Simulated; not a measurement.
TaW (rock salt) was relaxed and computed twice (plane waves, PAW), once with PBE and once with PBEsol.

|  | run 1 | run 2 |
|---|---|---|
| cell | a = b = c = 5.313 Å, α = β = γ = 90.00° | a = b = c = 5.3755 Å, α = β = γ = 90.00° |
| ΔH_f (eV/atom) | 1.23 | 1.18 |
| B₀ by P(V) fit (GPa) | 193 | 179 |

### Question
Which run used which functional?

### Answer
Run 1 is PBEsol, run 2 is PBE.

Typed or built starts, not in the databases checked: TaW, rock salt. Unstable at this level: TaW, rock salt with PBEsol. All cells were relaxed under the symmetry of their starts (and spin orders); stability against distortions was not tested throughout. Rows with no word on spin ran without spin polarisation. Spin–orbit coupling is left out wherever it is not named.

Potentials: the earlier of the program's two PAW sets. The files were generated under PBE; for other functionals the program regenerates the frozen cores, and for LDA and PBEsol the local potential too.

The program is a plane-wave DFT code.

Formation energies count from the lowest solids of the elements computed at the same level, not from gases.
